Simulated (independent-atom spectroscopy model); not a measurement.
**Angle-resolved photoemission from 0.58 nm SiC on SiO₂**

Calculated: angle-resolved photoelectron peak ratio of a uniform film on a substrate, with effective attenuation lengths from TPP-2M inelastic mean free paths (nominal band gaps) corrected for elastic scattering by the single-scattering albedo, Dirac-Hartree-Slater cross sections, magic-angle geometry in the dipole approximation. Angles are from the surface normal. Film SiC (3.01 g/cm³) on SiO₂ (2.2 g/cm³), photon energy 1486.7 eV, peaks C 1s (film) and O 1s (substrate).

Attenuation lengths: 2.36 nm for the film peak in the film, 1.94 nm for the substrate peak in the film and 2.59 nm in the substrate.

The ratio is R = R∞·[1 − exp(−d/(L_f cos θ))]/exp(−d/(L_s cos θ)), with L_f and L_s the first two lengths and R∞ = 0.3178 the ratio of the bulk signals, which holds the third.

| emission angle (°) | film/substrate ratio |
| --- | --- |
| 0 | 0.0933 |
| 10 | 0.0950 |
| 20 | 0.100 |
| 30 | 0.111 |
| 40 | 0.129 |
| 45 | 0.142 |
| 50 | 0.161 |
| 55 | 0.186 |
